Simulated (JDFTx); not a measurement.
System: YSi(110) (Cmcm bulk; lattice of mp-9972, not re-optimised at this level), 1x1 cell of 10 atoms in 10 planes (Si outermost, slab composition Y4Si6), area 21.86 Å² a face, 8.5 Å between the outermost planes in a cell 24.5 Å high; k mesh 6×4×1, Fermi width 0.01 Ha, no spin polarisation. Whether this polymorph is the ambient one wasn't checked.

Method: PBE, GBRV ultrasoft potentials, plane waves to 20/100 Ha, in JDFTx (a modified build). Vacuum. The outer atoms relax from bulk positions, keeping the cell's symmetry; the lattice is not PBE's own optimum in this code, and that strain can shift the moves by a few hundredths of an ångström. Input:

```
lattice \
  7.2445485577 0.0000000000 0.0000000000 \
  0.0000000000 10.7750873101 0.0000000000 \
  0.0000000000 0.0000000000 46.2982900533
coords-type Lattice
ion Si 0.7500000000 0.0113793880 -0.1743764170 1
ion Si 0.2500000000 0.7519813160 -0.1498879710 1
ion Si 0.7500000000 0.2939663110 -0.0122442230 0
ion Si 0.2500000000 0.0345682400 0.0122442230 0
ion Si 0.7500000000 0.5765532350 0.1498879710 1
ion Si 0.2500000000 0.3171551640 0.1743764170 1
ion Y 0.2500000000 0.2644936150 -0.1038667480 0
ion Y 0.7500000000 0.7814540130 -0.0582654470 0
ion Y 0.2500000000 0.5470805390 0.0582654470 0
ion Y 0.7500000000 0.0640409370 0.1038667480 0
ion-species pseudo/si_pbe_v1.upf
ion-species pseudo/y_pbe_v1.4.upf
elec-cutoff 20 100
elec-ex-corr gga-PBE
coulomb-interaction Slab 001
coulomb-truncation-embed 0 0 0
kpoint-folding 6 4 1
elec-smearing Fermi 0.01
lcao-params 10
elec-n-bands 49
electronic-scf nIterations 100 energyDiffThreshold 1e-07
ionic-minimize nIterations 10 energyDiffThreshold 1e-5 knormThreshold 4e-4
dump-name vac.$VAR
dump End State Ecomponents EigStats BandEigs Forces ElecDensity IonicPositions Fillings Kpoints Dtot
```

Question: How far do the free atoms of the upper face move along the normal, and how much energy is released?

Answer: Si (atom 6) -0.13 Å, Si (atom 5) -0.02 Å (positive: outward). The free energy falls by 0.261 eV per cell, 96 mJ/m².
